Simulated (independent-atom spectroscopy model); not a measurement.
**Ion backscattering of Ba₂EuTaO₆**

Material: Ba₂EuTaO₆, density 7.288 g/cm³ (from a DFT-relaxed cell). Calculated for a thin film: kinematic factor at the mean atomic weight, Rutherford cross section in the laboratory frame with L'Ecuyer screening, area = atoms × cross section. Energy loss, isotope splitting and nuclear resonances are left out, resolution is ideal, and atoms about as light as the ion give no peak.

Input settings:

```yaml
task: "rbs"
elements: ["Ba", "Eu", "Ta", "O"]
counts: [2, 1, 1, 6]
density: 7.288   # g/cm^3
ion: "Li"
ion_energy: 3.0   # MeV
scattering_angle: 160   # deg
```

Conditions: 3 MeV ⁷Li ions, scattering angle 160°.

```
energy (keV)  assignment  relative intensity  kinematic factor  cross section (b/sr)
         482           O                 4.1            0.1607                0.0588
        2460          Ba               100.0            0.8201                  4.25
        2508          Eu                63.2            0.8359                  5.38
        2581          Ta                84.8            0.8603                  7.21
```

Problem. How do the shares of the listed intensity compare with the atomic fractions?

Solution. Ba: 39.7 % of the intensity, 20.0 % of the atoms; Ta: 33.6 % of the intensity, 10.0 % of the atoms; Eu: 25.1 % of the intensity, 10.0 % of the atoms; O: 1.6 % of the intensity, 60.0 % of the atoms. The Rutherford cross section grows roughly as Z².
